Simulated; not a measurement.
Stress against strain in TaRu

```
CELL_PARAMETERS angstrom
3.05300 0.00000 0.00000
0.00000 3.05300 0.00000
0.00000 0.00000 3.38900
ATOMIC_POSITIONS crystal
Ta 0.50000 0.50000 0.50000
Ru 0.00000 0.00000 0.00000
```

Atoms are numbered in the order listed.

The cell comes from COD entry 1523017, which wasn't checked; take it as a given geometry.

Spin polarisation is left out, and whether a magnetic state lies lower isn't shown here.

No spin–orbit coupling, which matters for the heavy atoms here.

Method: DFT, LDA, all-electron LAPW, scalar-relativistic.

Numerical set-up: a Γ-centred 11×11×10 k mesh, Fermi–Dirac smearing of 0.05 eV, basis error target 0.5 meV/atom, no spin polarisation.

The strain is applied along the Cartesian axes of the cell as listed (the other components stay zero). Fractional coordinates are held (clamped ions).

σ is the change of stress from the unstrained cell, whose pressure is -10.31 GPa (positive in compression); in σ tension is positive, so slopes are stress–strain coefficients at that pressure. In a metal the k mesh adds noise.

Only quantities that a quadratic follows smoothly over the whole series are listed; rougher ones are left out.

```tsv
εxx = εyy	σzz (GPa)	σxx (GPa)
-0.0200	-9.26	-11.55
0.0000	0.00	0.00
0.0100	3.79	5.12
0.0200	7.14	9.76
```

**Question.** Fit the series and read off the stiffness at zero strain.

**Answer.** Least-squares fits y = p0 + p1 x + p2 x² to the rows give σzz (GPa): p1 = 410, p2 = -2600; σxx (GPa): p1 = 533, p2 = -2300. So C13 + C23 = 410 GPa and C11 + C12 = 533 GPa, for these axes.

**Question.** One run, at εxx = εyy = -0.0100, is withheld. Predict its row.

**Answer.** The fits give -4.38, -5.55; the run gave -4.40, -5.50.

Time and hardware: 5 timed runs behind this (inputs of 2 atoms) needed 83 to 99 s of wall time each (median 94 s), on one thread of Arm Neoverse V1 or Arm Neoverse V2. Launch command: `dft run input.yaml --threads 1 --pin off --max-ram 3072MiB --backend cpu --events-out ev --progress --plain --runs-dir out`. The hosts were shared, so the times are rough. The program was a development build.
